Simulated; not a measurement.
AgF (rock salt, Fm-3m) at seven volumes, plane-wave PAW PBE, scaled uniformly. One row is withheld.

| V (Å³/atom) | P (GPa) |
|---|---|
| 14.415 | ? |
| 14.891 | 4.27 |
| 15.366 | 1.93 |
| 15.841 | 0.00 |
| 16.316 | -1.57 |
| 16.792 | -2.86 |
| 17.267 | -3.92 |

### Question
Fit the shown pressures and predict the withheld one.

### Answer
P = (3/2)B₀(x^(7/2) − x^(5/2))[1 + (3/4)(B′ − 4)(x − 1)] with x = (V₀/V)^(2/3). Least squares on the six rows gives V₀ = 15.842 Å³/atom, B₀ = 57.9 GPa, B′ = 5.61. At V = 14.415, x = 1.0650 and P = 7.12 GPa. The run itself gave 7.07 GPa.

The first step of the workflow began from a Materials Project structure, measured or hypothetical; the Crystallography Open Database files this formula in space group No. 225, but the cells were not matched. Whether it is the stable phase at ambient conditions was not checked. Symmetry was held in the PBE relaxation; phonons on a q-mesh show no instability. The run is not spin-polarised.

Potentials: the later of the program's two PAW sets.
